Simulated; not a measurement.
Te (diamond, space group No. 227) at seven volumes, PBEsol in a plane-wave PAW code, scaled uniformly. One row is withheld.

```json
[
 {"V (Å³/atom)": "39.969", "P (GPa)": "3.60"},
 {"V (Å³/atom)": "41.286", "P (GPa)": "2.20"},
 {"V (Å³/atom)": "42.604", "P (GPa)": "1.01"},
 {"V (Å³/atom)": "43.922", "P (GPa)": "0.00"},
 {"V (Å³/atom)": "45.239", "P (GPa)": "-0.84"},
 {"V (Å³/atom)": "46.557", "P (GPa)": "-1.55"},
 {"V (Å³/atom)": "47.875", "P (GPa)": "?"}
]
```

### Question
Fit the shown pressures and predict the withheld one.

### Answer
Third-order Birch–Murnaghan: P = (3/2)B₀(x^(7/2) − x^(5/2))[1 + (3/4)(B′ − 4)(x − 1)] with x = (V₀/V)^(2/3). Least squares on the six rows gives V₀ = 43.931 Å³/atom, B₀ = 30.59 GPa, B′ = 4.64. At V = 47.875, x = 0.9443 and P = -2.16 GPa. The run itself gave -2.15 GPa.

Space group Fd-3m (diamond). The start of the workflow was typed in or built on a structure type; neither database checked (COD, Materials Project) lists it. It is not the phase usual at ambient conditions (space group No. 152). The PBEsol relaxation kept the symmetry of its start; whether a distortion lowers the energy is not shown. Spin–orbit coupling is left out wherever it is not named.

Potentials: the earlier of the program's two PAW sets. The files were generated under PBE; for other functionals the program regenerates the frozen cores, and for LDA and PBEsol the local potential too.
